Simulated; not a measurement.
Unnamed-code input:

Unnamed-code input:
```yaml
crystal:
  lattice:
    - [3.9665420499, 0.0, 0.0]
    - [0.0, 3.9665420499, 0.0]
    - [0.0, 0.0, 3.9665420499]
  atoms:
    - { symbol: Ti, position: [0.5, 0.5, 0.5] }
    - { symbol: Pb, position: [0.0, 0.0, 0.0] }
    - { symbol: O, position: [0.5, 0.0, 0.5] }
    - { symbol: O, position: [0.0, 0.5, 0.5] }
    - { symbol: O, position: [0.5, 0.5, 0.0] }
kpoints:
  mp_grid: { grid: [4, 4, 4] }
hamiltonian:
  xc: hse06
  pseudopotentials: { kind: paw }
scf:
  n_extra_bands: 6
  occupations: { method: fixed }
output:
  eigenvalues: true
  eigenstates:
    e_range: [-9.0, 10.5]
    kpoints:
      - [0.0, 0.0, 0.5]  # VBM
      - [0.0, 0.0, 0.0]  # CBM
      - [0.0, 0.0, 0.0]  # GAMMA
      - [0.5, 0.5, 0.5]  # R
      - [0.5, 0.5, 0.0]  # M
      - [0.0, 0.5, 0.0]  # X
```

Output (shortened):

```
Pseudopotentials: kind: paw
Pseudopotential: Ti, paw, valence charge 12
Pseudopotential: Pb, paw, valence charge 14
Pseudopotential: O, paw, valence charge 6
Functional definition: HSE06
davidson cushion auto → on  (no smearing: the cushion is to keep the highest requested band from converging to the state above it …
Crystal: 5 atoms, lattice volume = 62.407 Å³
Basis set: ecut = 420 eV, 1213 PW (Γ)
Bands: 28, of which v1, the nominal top of the filled ones, is band 22 counted from 1 (21 counted from 0)
Symmetry: 48 space group operations
Space group: Pm-3m (ITA 221), of the structure as read, at distance tolerance 4.0e-5 Å
k-points: 10 of 64
PAW frozen core: Ti, regenerated for the run's functional, and the local potential with it
PAW frozen core: Pb, regenerated for the run's functional, and the local potential with it
PAW frozen core: O, regenerated for the run's functional, and the local potential with it
Initial wavefunctions: pseudopotential atomic-orbital guess
Eigensolver: davidson
Functional: x = pbe(κ = 0.804, μ = 0.2195149727645171), c = pbe(β = 0.06672455060314922), warm-up for x = pbe(κ = 0.804, μ = 0.2195149727645171) + 0.25 (exact …
SCF iter   1: F=—  HF=-16112.321840 eV  |F-HF|=—  |Δ(HF+E_count)|=         —  Δρ=1.15e-3  dr2=6.71e-4  ethr=1.77e-3  ⟨swp⟩=5.5  Hψ=1188  notcnv=0
preconditioner: auto → none
SCF iter   2: F=-16112.323671 eV  HF=-16112.323599 eV  |F-HF|=7.15e-5  |Δ(HF+E_count)|=   1.76e-3  Δρ=5.45e-4  dr2=1.07e-4  ethr=1.53e-6  ⟨swp⟩=5.3  Hψ=1147  notcnv=0  defer=1
SCF 1 stopped early in 2 iterations: F = -16112.323671 eV  dr2 = 1.07e-4
Crystal: 5 atoms, lattice volume = 62.407 Å³
Initial density: handed on by an earlier stage of this run
Initial wavefunctions: those handed on with the density
Functional: x = pbe(κ = 0.804, μ = 0.2195149727645171) + 0.25 (exact − pbe) at short range (hse, ω = 0.20786987370883472 Å⁻¹), c = pbe(β = 0.06672455060314922); HSE06 as pw.x's `hse` composes it (authors' and Libxc's form: `xc: wpbeh`)
Exchange kernel: α = 0.2500, screened, ω = 0.2079 Å⁻¹, Wigner–Seitz truncation, v(0) = 1034.0311 eV·Å³, q-mesh 4×4×4, nearest image of the exchange supercell L …
Frozen-core exchange: fock
SCF iter   1: F=—  HF=-16114.868142 eV  |F-HF|=—  |Δ(HF+E_count)|=         —  Δρ=2.85e-2  dr2=7.46e-1  ethr=2.42e-6  ⟨swp⟩=7.5  Hψ=1476  notcnv=0
preconditioner: auto → none
SCF iter   2: F=—  HF=-16114.806290 eV  |F-HF|=—  |Δ(HF+E_count)|=   6.19e-2  Δρ=3.12e-2  dr2=6.59e-1  ethr=2.42e-6  ⟨swp⟩=7.1  Hψ=1355  notcnv=0
SCF iter   3: F=—  HF=-16114.676581 eV  |F-HF|=—  |Δ(HF+E_count)|=   1.30e-1  Δρ=4.48e-3  dr2=1.67e-2  ethr=2.42e-6  ⟨swp⟩=5.7  Hψ=1211  notcnv=0
SCF iter   4: F=—  HF=-16114.703741 eV  |F-HF|=—  |Δ(HF+E_count)|=   2.72e-2  Δρ=2.68e-3  dr2=6.13e-3  ethr=2.42e-6  ⟨swp⟩=4.0  Hψ=977  notcnv=0
SCF iter   5: F=—  HF=-16114.702261 eV  |F-HF|=—  |Δ(HF+E_count)|=   1.48e-3  Δρ=7.67e-4  dr2=1.74e-4  ethr=2.42e-6  ⟨swp⟩=4.2  Hψ=829  notcnv=0
SCF iter   6: F=—  HF=-16114.702611 eV  |F-HF|=—  |Δ(HF+E_count)|=   3.50e-4  Δρ=4.05e-4  dr2=7.29e-5  ethr=3.30e-7  ⟨swp⟩=3.0  Hψ=743  notcnv=0
iter 7 solved again at ethr=1.37e-9 eV; its pass at ethr=1.63e-7 eV (dr2=6.04e-7 eV) is discarded
SCF iter   7: F=-16114.702593 eV  HF=-16114.702593 eV  |F-HF|=4.23e-8  |Δ(HF+E_count)|=   1.82e-5  Δρ=5.17e-5  dr2=1.81e-6  ethr=1.37e-9  ⟨swp⟩=4.8  Hψ=1536  notcnv=0
SCF 2 stopped early in 7 iterations: F = -16114.702593 eV  dr2 = 1.81e-6
hybrid outer 1: dexx = +3.355e-2 eV, tail = 1.21e-4 eV
Crystal: 5 atoms, lattice volume = 62.407 Å³
Exchange kernel: α = 0.2500, screened, ω = 0.2079 Å⁻¹, Wigner–Seitz truncation, v(0) = 1034.0311 eV·Å³, q-mesh 4×4×4, nearest image of the exchange supercell L …
Frozen-core exchange: fock
SCF iter   1: F=—  HF=-16114.701525 eV  |F-HF|=—  |Δ(HF+E_count)|=         —  Δρ=1.25e-4  dr2=7.22e-6  ethr=1.38e-6  ⟨swp⟩=3.0  Hψ=665  notcnv=0
preconditioner: auto → none
iter 2 solved again at ethr=8.33e-10 eV; its pass at ethr=1.16e-8 eV (dr2=3.66e-7 eV) is discarded
SCF iter   2: F=—  HF=-16114.701526 eV  |F-HF|=—  |Δ(HF+E_count)|=   8.50e-7  Δρ=3.96e-5  dr2=8.37e-7  ethr=8.33e-10  ⟨swp⟩=2.0  Hψ=1570  notcnv=0
SCF iter   3: F=—  HF=-16114.701528 eV  |F-HF|=—  |Δ(HF+E_count)|=   2.71e-6  Δρ=2.39e-5  dr2=1.52e-7  ethr=8.33e-10  ⟨swp⟩=4.0  Hψ=867  notcnv=0
SCF iter   4: F=-16114.701528 eV  HF=-16114.701528 eV  |F-HF|=4.75e-9  |Δ(HF+E_count)|=   3.03e-8  Δρ=5.68e-6  dr2=9.47e-9  ethr=2.75e-10  ⟨swp⟩=3.0  Hψ=708  notcnv=0
SCF 3 converged in 4 iterations: F = -16114.701528 eV  dr2 = 9.47e-9
hybrid outer 2: dexx = +2.318e-6 eV, tail = 8.71e-8 eV, Δε = 4.33e-3 eV (about 1.29e-4 eV left of the loop's levels)
NSCF: frozen V_eff on 6 k-points
hybrid SCF converged: 2 outer / 11 inner (+2 warm-up), last move |dexx| = 2.32e-6 eV, tail = 8.71e-8 eV
Stability not checked (fock_operator)
Free energy (F): -16114.701528 eV
Frozen-core exchange: fock
Harris-Foulkes:  -16114.701528 eV  (|F-HF|=4.75e-9)
Internal energy: -16114.701528 eV  (E = F + TS)
E sigma→0 (E₀):  -16114.701528 eV
Fermi energy:    9.821563 eV
--- Per-component energies (eV) ---
  E_band       = -258.520599
  E_kinetic    = 1084.051873
  E_local      = -2576.162331  (includes V_loc(G=0)·N_el)
  E_nonlocal   = 489.458195
  E_hartree    = 985.835345
  E_xc         = -434.368041
  E_vxc        = -430.924419  (∫ρ·V_xc dr)
  E_exx        = -128.802429  (= α·E_x^exact, valence–valence)
  E_paw        = -11901.949917  (= ΣΔE_a)
  E_vpaw       = -539.020987  (= ΣTr[D̂ρ^β])
  E_aug_tail   = 0.007451  (compensation charges beyond the density's cutoff)
  E_ewald      = -3632.850668
  E_core_change = 0.078994  (= ΣΔE_core)
  E_smearing   =  0.000000  (= −TS)
  E_closure    =  0.000000  (closes the sum)
  Σ components = -16114.701528   (vs F -16114.701528, Δ=0.00e0)
  [band-id]    e_kinetic+e_local+e_nonlocal+2·e_hartree+e_vxc+2·e_exx+e_vpaw+e_augmentation_tail = -258.524387   (vs E_band -258.520599, Δ=-3.79e-3)
--- Band table (eV; the first three rows and the last of 10) ---
  k-point 0: bands = ["-51.7793", "-26.3516", "-26.3516", "-26.3516", "-10.0362", "-8.8746", "-8.8746", "-7.1250", "-7.1250", "-7.1250", "-7.0241", "-7.0241", "3.8227", "5.3939", "5.3939", "5.3939", "8.0074", "8.0074", "8.0074", "8.5055", "8.5055", "8.5055", "12.5720", "12.5720", "12.5720", "14.5978", "14.5978", "18.6458"]
  k-point 1: bands = ["-51.7789", "-26.3803", "-26.3496", "-26.3496", "-9.7805", "-8.7981", "-8.7800", "-7.1479", "-7.1479", "-7.1233", "-7.1145", "-7.0094", "2.7805", "5.5135", "5.6606", "5.6606", "7.4043", "7.4043", "7.8768", "8.4505", "8.4505", "8.4591", "12.5787", "13.5252", "13.5252", "14.6002", "15.7117", "16.1446"]
  k-point 2: bands = ["-51.7785", "-26.4089", "-26.3476", "-26.3476", "-9.5077", "-8.7124", "-8.6841", "-7.2141", "-7.1706", "-7.1706", "-7.1217", "-6.9961", "2.2484", "4.5139", "6.2652", "6.2652", "6.4801", "6.4801", "7.7522", "8.5372", "8.5372", "9.8216", "12.5855", "13.6066", "14.3663", "14.3663", "14.6024", "17.0162"]
  k-point 9: bands = ["-51.7767", "-26.4003", "-26.4003", "-26.4003", "-8.6970", "-8.6970", "-8.6970", "-7.0778", "-7.0778", "-6.8111", "-6.8111", "-6.8111", "3.8813", "3.8813", "3.8813", "4.1199", "4.1328", "4.7709", "4.7709", "9.1989", "9.1989", "9.1989", "14.7847", "14.7847", "14.7847", "17.8631", "17.8631", "17.8631"]
  band table: 28 of 28 bands, residual norms ≤ 1.0e-3 eV
```

Cost: roughly 110 core-seconds on shared cores.

The points marked VBM and CBM come from a semilocal run.

This is a known high-temperature phase of the composition, computed here at zero pressure and temperature. Symmetry was held in the PBE relaxation. At this level the phase is dynamically unstable (imaginary phonons). The run is not spin-polarised. Scalar-relativistic: spin–orbit coupling is off unless named, which matters more the heavier the elements.

Potentials: the later of the program's two PAW sets.

The unnamed code is a plane-wave DFT program.
